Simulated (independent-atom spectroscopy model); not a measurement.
## Photoelectron survey of Fe₇W₆

Material: Fe₇W₆, density 14.563 g/cm³ (from a DFT-relaxed cell). Peak areas are calculated for a homogeneous solid (computed cross sections, dipole angular factors, TPP-2M paths, tabulated binding energies of the elements, no chemical shifts). The TPP-2M gap parameter is set to 0, which shortens the paths if the solid is an insulator. Listed are full shells bound by more than 14 eV, with kinetic energy above 150 eV and area above 1 % of the strongest (a doublet is listed only if both partners pass the cuts on binding and kinetic energy, and then whole if its stronger partner passes 1 %); Auger lines and the 2s levels of N, O and F are left out, and shallow levels are bands in real solids.

Input settings:

```yaml
task: "xps"
elements: ["Fe", "W"]
counts: [7, 6]
density: 14.563   # g/cm^3
photon_energy: 1486.7   # eV
source_analyser_angle: 45   # deg
valence_electrons: 92
tpp_gap_parameter: 0.0   # eV
```

Conditions: photon energy 1486.7 eV, 45° between source and analyser.

| binding energy (eV) | assignment | relative intensity |
| --- | --- | --- |
| 31.4 | W 4f7/2 | 65.3 |
| 33.6 | W 4f5/2 | 51.3 |
| 36.8 | W 5p3/2 | 8.9 |
| 45.3 | W 5p1/2 | 4.0 |
| 52.7 | Fe 3p | 21.6 |
| 75.6 | W 5s | 3.9 |
| 91.3 | Fe 3s | 8.8 |
| 243.5 | W 4d5/2 | 100.0 |
| 255.9 | W 4d3/2 | 69.2 |
| 423.6 | W 4p3/2 | 46.5 |
| 490.4 | W 4p1/2 | 17.9 |
| 594.1 | W 4s | 13.6 |
| 706.8 | Fe 2p3/2 | 87.8 |
| 719.9 | Fe 2p1/2 | 45.1 |
| 844.6 | Fe 2s | 30.9 |
